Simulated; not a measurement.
V2SiN in space group P6_3/mmc (No. 194; V on 4f, Si on 2d, N on 2a) under volume change, DFT-PBEsol with PAW potentials, shape and atoms relaxed at each volume.

```json
[
 {"V (Å³/atom)": "9.904", "E − E(relaxed) (meV/atom)": "70.4", "P (GPa)": "24.93"},
 {"V (Å³/atom)": "10.231", "E − E(relaxed) (meV/atom)": "29.8", "P (GPa)": "15.29"},
 {"V (Å³/atom)": "10.557", "E − E(relaxed) (meV/atom)": "7.1", "P (GPa)": "7.14"},
 {"V (Å³/atom)": "10.884", "E − E(relaxed) (meV/atom)": "0.0", "P (GPa)": "0.00"},
 {"V (Å³/atom)": "11.210", "E − E(relaxed) (meV/atom)": "6.5", "P (GPa)": "-6.18"},
 {"V (Å³/atom)": "11.537", "E − E(relaxed) (meV/atom)": "24.5", "P (GPa)": "-11.38"},
 {"V (Å³/atom)": "11.863", "E − E(relaxed) (meV/atom)": "52.3", "P (GPa)": "-15.76"}
]
```

### Question
What does a third-order Birch–Murnaghan fit give for V₀, B₀ and B′?

### Answer
V₀ = 10.88 Å³/atom, B₀ = 219 GPa, B′ = 4.1.

The start of the workflow was typed in or built on a structure type; neither database checked (COD, Materials Project) lists it. Its standing as an ambient phase is unchecked. Symmetry was held in the PBEsol relaxation; whether a distortion lowers the energy is not shown. The workflow began spin-polarised and lost its moments.

Potentials: the earlier of the program's two PAW sets. The files were generated under PBE; for other functionals the program regenerates the frozen cores, and for LDA and PBEsol the local potential too.
